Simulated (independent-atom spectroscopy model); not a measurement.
# Neutron scattering length density of Ho₂Co₇B₃

Material: Ho₂Co₇B₃, density 9.288 g/cm³ (from a DFT-relaxed cell). Computed from tabulated neutron scattering lengths and cross sections; absorption goes as the wavelength, and magnetic scattering is left out. The tabulated length and coherent cross section of Ho come from different measurements.

Wavelength 2.5 Å.

- Scattering length density: 3.62 × 10⁻⁶ Å⁻²
- Absorption coefficient: 27.0 cm⁻¹
- Incoherent coefficient: 0.285 cm⁻¹
- N × coherent cross section (no crystal structure): 0.232 cm⁻¹
- 1/e length, absorption and incoherent: 0.366 mm
- X-ray scattering length density at Cu Kα (rₑNΣf₁, Henke): 59.0 × 10⁻⁶ Å⁻²
